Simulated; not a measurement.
SnSe (rock salt)

```yaml
crystal:
  lattice:
    - [2.10369, 1.21457, 3.43456]
    - [-2.10369, 1.21457, 3.43456]
    - [0.00000, -2.42913, 3.43456]
  atoms:
    - { symbol: Sn, position: [0.50000, 0.50000, 0.50000] }
    - { symbol: Se, position: [0.00000, 0.00000, 0.00000] }
```

The slice is a {110} plane (indices of the conventional cell) through the point (0.500, 0.500, 0.500) (fractional), spanned by u = [100] and v = [1 -1 -1] in vectors of this cell: u (4.21 Å) and v (5.95 Å, at 90° to u). It covers one period; positions are fractions (u, v).

Level of theory: PBEsol (plane waves to 420 eV, PAW, scalar-relativistic). k mesh 10×10×10. Near the nuclei the fields are pseudised (PAW); where an atom keeps semicore shells as valence, they peak there. SnSe was relaxed with its symmetry unable to fall. The relaxation of SnSe began in P3_121 and ended in this group. This is one of several known forms of SnSe; the measured ambient cells at hand have space group No. 62.

Task: What is the ELF at the density minimum of the shortest Sn–Se line in this plane (2.97 Å)?

Result: 0.4.

Task: What is the valence density on the shortest Sn–Se line in this plane (2.97 Å), at its minimum between the atoms?

Result: 0.24 e/Å³.

Task: Predict the map of the valence electron density on the slice.

Result: 
```
|%%%%##**++==--::::............::::--==++**##%%|
|######**++==--::................::--==++**####|
|******++==--::::......    ......::::--==++****|
|++++++==----::......        ......::----==++++|
|======----::::....            ....::::----====|
|--------::::....                ....::::------|
|----::::::......                ......::::::--|
|----::::::......                ......::::::--|
|------::::::....                ....::::::----|
|--------::::......            ......::::------|
|======----::::....            ....::::----====|
|++++====----::::....        ....::::----====++|
|****++++==----::......    ....::::----==++++**|
|%%%%##++====--::::............::::--====++##%%|
|@@@@%%**++==----::............::----==++**%%@@|
|@@@@%%**++==----::............::----==++**%%@@|
|@@@@%%**++==----::............::----==++**%%@@|
|%%%%##++====--::::............::::--====++##%%|
|****++++==----::::....    ......::----==++++**|
|++++====----::::....        ....::::----====++|
|======----::::....            ....::::----====|
|--------::::......            ......::::------|
|------::::::....                ....::::::----|
|----::::::......                ......::::::--|
|----::::::......                ......::::::--|
|--------::::....                ....::::------|
|======----::::....            ....::::----====|
|++++++==----::......        ......::----==++++|
|******++==--::::......    ......::::--==++****|
|######**++==--::................::--==++**####|
|%%%%##**++==--::::............::::--==++**##%%|
|%%%%##**++==--::::............::::--==++**##%%|
```
Scale: ten equal steps from -1.63 (start of ' ') to 1.66 (end of '@'), in the order ' .:-=+*#%@'. Values: log₁₀ of the valence density in e/Å³. The map has 23 points along u (two characters each, u = 0 at the left) and 32 along v (v = 0 in the bottom row). The scale is logarithmic, as a density can span decades between atoms and voids.
